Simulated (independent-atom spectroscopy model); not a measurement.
## X-ray reflectivity of PbS / InP / SiO₂

Simulated: specular X-ray reflectivity by Parratt recursion with Névot-Croce roughness and Henke factors; no beam divergence or background; θ is the grazing angle of incidence, not 2θ. Photon energy 10000 eV; layers from the top.

```
layer  density (g/cm³)  thickness (nm)  roughness of its top (nm)
  PbS             7.13            4.12                        0.6
  InP             4.21              21                       0.45
 SiO₂              2.2       substrate                       0.65
```

```csv
θ (°),log₁₀ R
0.08,-0.02
0.11,-0.03
0.14,-0.04
0.17,-0.06
0.2,-0.10
0.23,-0.24
0.26,-0.83
0.29,-0.82
0.32,-0.96
0.35,-1.35
0.38,-1.44
0.41,-1.39
0.44,-1.56
0.47,-1.89
0.5,-2.01
0.53,-1.96
0.56,-2.06
0.59,-2.36
0.62,-2.64
0.65,-2.63
0.68,-2.63
0.71,-2.85
0.74,-3.29
0.77,-3.48
0.8,-3.35
0.83,-3.45
0.86,-3.92
0.89,-4.40
0.92,-3.98
0.95,-3.89
0.98,-4.16
1.01,-4.47
1.04,-4.13
1.07,-3.94
1.1,-4.01
1.13,-4.23
1.16,-4.27
1.19,-4.11
1.22,-4.06
1.25,-4.19
1.28,-4.40
1.31,-4.45
1.34,-4.37
1.37,-4.40
1.4,-4.57
1.43,-4.82
1.46,-4.91
1.49,-4.88
1.52,-4.95
1.55,-5.22
```

The reflectivity stays below one half from 0.26° on. Away from its ends the grid shows 8 minima deeper than 0.02 in log₁₀ R, and log₁₀ R is -5.2 at 1.55°.
